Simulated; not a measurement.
Input file for the unnamed code:

Unnamed-code input:
```yaml
crystal:
  lattice:
    - [-2.0791068546, 2.0791068546, 4.1453817237]
    - [2.0791068546, -2.0791068546, 4.1453817237]
    - [2.0791068546, 2.0791068546, -4.1453817237]
  atoms:
    - { symbol: Cd, position: [0.0, 0.0, 0.0] }
    - { symbol: Ag, position: [0.75, 0.25, 0.5] }
    - { symbol: Ag, position: [0.25, 0.75, 0.5] }
    - { symbol: Ag, position: [0.5, 0.5, 0.0] }
kpoints:
  mp_grid: { grid: [14, 14, 14] }
hamiltonian:
  xc: r2scan
  pseudopotentials: { kind: paw }
scf:
  occupations: { method: gaussian, width: 0.1 }
relax:
  f_tol: 0.01
  max_steps: 60
  cell: { stress_tol: 0.015 }
output: { eigenvalues: true }
```

Output (shortened):

```
Relaxation: its limit of steps is 60 (relax.max_steps)
Pseudopotentials: kind: paw
Pseudopotential: Cd, paw, valence charge 20
Pseudopotential: Ag, paw, valence charge 19
Functional definition: r2SCAN
Crystal: 4 atoms, lattice volume = 71.677 Å³
Basis set: ecut = 500 eV, 1839 PW (Γ), exchange–correlation on 160×160×160 points (64 copies of the dense FFT grid, shifted against one another)
Bands: 47, of which v1, the nominal top of the filled ones, is band 39 counted from 1 (38 counted from 0)
Symmetry: 16 space group operations
Space group: I4/mmm (ITA 139), of the structure as read, at distance tolerance 4.2e-5 Å
k-points: 244 of 2744
PAW frozen core: Cd, regenerated for the run's functional
PAW frozen core: Ag, regenerated for the run's functional
Initial wavefunctions: pseudopotential atomic-orbital guess
Eigensolver: davidson
Functional: x = r2scan, c = r2scan; τ floored in thin density (d = 2e-4 eV/Å³)
all-band conjugate gradients solve this SCF's bands
SCF 1 converged in 8 iterations: F = -31080.226424 eV  dr2 = 2.78e-8
relax step   1: F+E_penalty+E_count = -31080.22642390 eV  Δ(F+E_penalty+E_count) = +0.000e0 eV  max|allowed force component| = 3.469e-18 eV/Å  Δτ_max = 0.0000 Å  P = +0.021 GPa  Ω = 71.677 Å³  (8 SCF iters, dr2 threshold 1.00e-7 eV, accepted)
density extrapolation: transplant  |δρ|_rms = 2.747e-2 e/Å³  SAD shift = 2.296e-3 e/Å³
Crystal: 4 atoms, lattice volume = 71.711 Å³
Initial density: handed on by an earlier stage of this run
Initial wavefunctions: those handed on with the density
SCF 2 converged in 5 iterations: F = -31080.226437 eV  dr2 = 4.81e-9
relax step   2: F+E_penalty+E_count = -31080.22643659 eV  Δ(F+E_penalty+E_count) = -1.270e-5 eV  max|allowed force component| = 1.518e-18 eV/Å  Δτ_max = 0.0000 Å  P = -0.025 GPa  Ω = 71.711 Å³  energy of the carried Pulay correction = -2.222e-5 eV  (5 SCF …
density extrapolation: transplant  |δρ|_rms = 2.746e-2 e/Å³  SAD shift = 2.029e-2 e/Å³
Crystal: 4 atoms, lattice volume = 71.665 Å³
SCF 3 converged in 9 iterations: F = -31080.226430 eV  dr2 = 7.85e-9
relax step   3: F+E_penalty+E_count = -31080.22642956 eV  Δ(F+E_penalty+E_count) = +7.037e-6 eV  max|allowed force component| = 1.301e-18 eV/Å  Δτ_max = 0.0000 Å  P = +0.038 GPa  Ω = 71.665 Å³  energy of the carried Pulay correction = +7.169e-6 eV  (9 SCF …
density extrapolation: transplant  |δρ|_rms = 2.748e-2 e/Å³  SAD shift = 1.273e-2 e/Å³
Crystal: 4 atoms, lattice volume = 71.694 Å³
Basis set: ecut = 500 eV, 1831 PW (Γ), exchange–correlation on 160×160×160 points (64 copies of the dense FFT grid, shifted against one another)
SCF 4 converged in 12 iterations: F = -31080.226531 eV  dr2 = 1.21e-12
relax step   4: F+E_penalty+E_count = -31080.22653108 eV  Δ(F+E_penalty+E_count) = -9.449e-5 eV  max|allowed force component| = 3.469e-18 eV/Å  Δτ_max = 0.0000 Å  P = -0.003 GPa  Ω = 71.694 Å³  energy of the carried Pulay correction = -1.115e-5 eV  (12 SCF iters, accepted)
density extrapolation: transplant  |δρ|_rms = 2.746e-2 e/Å³  SAD shift = 2.181e-3 e/Å³
Crystal: 4 atoms, lattice volume = 71.691 Å³
SCF 5 converged in 6 iterations: F = -31080.226539 eV  dr2 = 4.32e-10
relax step   5: F+E_penalty+E_count = -31080.22653904 eV  Δ(F+E_penalty+E_count) = -7.959e-6 eV  max|allowed force component| = 1.301e-18 eV/Å  Δτ_max = 0.0000 Å  P = +0.000 GPa  Ω = 71.691 Å³  energy of the carried Pulay correction = -9.828e-6 eV  (6 SCF …
Crystal: 4 atoms, lattice volume = 71.691 Å³
Initial wavefunctions: pseudopotential atomic-orbital guess (no wavefunctions were taken with the density)
SCF 6 converged in 6 iterations: F = -31080.226562 eV  dr2 = 2.23e-12
relax step   6: F+E_penalty+E_count = -31080.22656215 eV  Δ(F+E_penalty+E_count) = -2.311e-5 eV  max|allowed force component| = 2.982e-19 eV/Å  Δτ_max = 0.0000 Å  P = +0.000 GPa  Ω = 71.691 Å³  stress off target by 7.38e-3 GPa  SCF on the basis re-selected at …
SCF converged after 6 iterations
Stability not checked: this state was not tested for a lower state beside it, because too few of the mixer's solves of this state at the end of the SCF gave a …
Free energy (F): -31080.226562 eV
Harris-Foulkes:  -31080.226562 eV  (|F-HF|=1.09e-11)
Internal energy: -31080.220647 eV  (E = F + TS)
E sigma→0 (E₀):  -31080.223605 eV
Entropy (-TS):   -0.005915 eV (-1.479 meV/atom)
Fermi energy:    16.889685 eV
--- Per-component energies (eV) ---
  E_band       = -1171.861904
  E_kinetic    = 2089.279044
  E_local      = -9437.583275  (includes V_loc(G=0)·N_el)
  E_nonlocal   = 276.142584
  E_hartree    = 4350.800544
  E_xc         = -704.631211
  E_vxc        = -1036.409069  (∫ρ·V_xc dr)
  E_paw        = -15870.928619  (= ΣΔE_a)
  E_vpaw       = -1839.330178  (= ΣTr[D̂ρ^β])
  E_aug_tail   = 0.000178  (compensation charges beyond the density's cutoff)
  E_vtau       = 74.437672  (kinetic-family band-sum trace: ∫τ·v_τ [+ j·A + Jᵃ·Aᵃ] dr)
  E_ewald      = -11781.207189
  E_core_change = -2.092703  (= ΣΔE_core)
  E_smearing   = -0.005915  (= −TS)
  E_closure    = 0.000000  (closes the sum)
  Σ components = -31080.226562   (vs F -31080.226562, Δ=0.00e0)
--- Forces (eV/Å), atoms counted from 1 ---
  atom   1  Cd     0.00000000     0.00000000     0.00000000
  atom   2  Ag     0.00000000     0.00000000     0.00000000
  atom   3  Ag     0.00000000     0.00000000     0.00000000
  atom   4  Ag     0.00000000     0.00000000     0.00000000
  max |Σ_I F_I| component: 1.08e-19 eV/Å
--- Stress (GPa, compression-positive) ---
        0.003980       0.000000       0.000000
        0.000000       0.003980       0.000000
        0.000000       0.000000      -0.007382
  P = ⅓ Tr σ = 0.0002 GPa (0.002 kbar)
  The stress holds the Pulay correction. Without it, at fixed plane waves, as pw.x and ABINIT print it: P = -0.1036 GPa
  The stress includes an estimate of the error left by incomplete SCF convergence (largest component 0.0000 GPa).
--- Band table (eV; the first three rows and the last of 244) ---
  k-point 0: bands = ["-88.9731", "-78.0126", "-78.0016", "-77.9888", "-49.1106", "-49.1106", "-49.1091", "-40.6659", "-40.6436", "-40.6436", "-40.6283", "-40.6251", "-40.6251", "-40.5710", "-40.5710", "-40.5541", "7.3972", "7.4030", "7.4107", "7.5202", …
  k-point 1: bands = ["-88.9731", "-78.0123", "-78.0018", "-77.9889", "-49.1106", "-49.1106", "-49.1091", "-40.6656", "-40.6437", "-40.6402", "-40.6353", "-40.6254", "-40.6183", "-40.5743", "-40.5709", "-40.5544", "7.4047", "7.4239", "7.4270", "7.5129", …
  k-point 2: bands = ["-88.9731", "-78.0114", "-78.0024", "-77.9891", "-49.1107", "-49.1106", "-49.1091", "-40.6649", "-40.6437", "-40.6434", "-40.6306", "-40.6262", "-40.6104", "-40.5834", "-40.5708", "-40.5551", "7.4185", "7.4718", "7.4769", "7.4916", …
  k-point 243: bands = ["-88.9731", "-78.0104", "-78.0016", "-77.9909", "-49.1106", "-49.1106", "-49.1090", "-40.6619", "-40.6619", "-40.6407", "-40.6276", "-40.5981", "-40.5981", "-40.5806", "-40.5797", "-40.5797", "7.2685", "7.4051", "7.4153", "7.4153", …
  band table: 47 of 47 bands, residual norms ≤ 1.0e-3 eV
--- Relaxed structure (5 steps of the walk, 4 accepted, 1 SCFs on fresh bases) ---
  F+E_penalty+E_count = -31080.22656215 eV   max|allowed force component| = 2.982e-19 eV/Å   (the final SCF, on the basis selected at the relaxed cell)
to start a new deck from the relaxed geometry:
  cell:  # Å, volume = 71.6915 Å³
    - [-2.0844405017566254, 2.0844405017566254, 4.125042093017916]
    - [2.0844405017566254, -2.0844405017566254, 4.125042093017916]
    - [2.0844405017566254, 2.0844405017566254, -4.125042093017916]
  atoms:
    - { symbol: Cd, position: [0.0, 0.0, 0.0] }
    - { symbol: Ag, position: [0.7499999999999999, 0.24999999999999997, 0.49999999999999994] }
    - { symbol: Ag, position: [0.24999999999999997, 0.7499999999999999, 0.49999999999999994] }
    - { symbol: Ag, position: [0.49999999999999994, 0.49999999999999994, 0.0] }
```

Cost: around 6 core-minutes (rough) on shared cores.

The first step of the workflow began from a Materials Project structure, measured or hypothetical; the Crystallography Open Database copy checked does not list it. With Cd and Ag taken as one species the cell is, but for a slight tetragonal distortion, face-centred cubic (Fm-3m), so it may be an ordered model of a mixed-site phase. Its standing as an ambient phase is unchecked. The r²SCAN relaxation kept the symmetry of its start; whether a distortion lowers the energy is not shown. The run is not spin-polarised. Scalar-relativistic: spin–orbit coupling is off unless named, which matters more the heavier the elements.

Potentials: the later of the program's two PAW sets.

The unnamed code is a plane-wave DFT program.
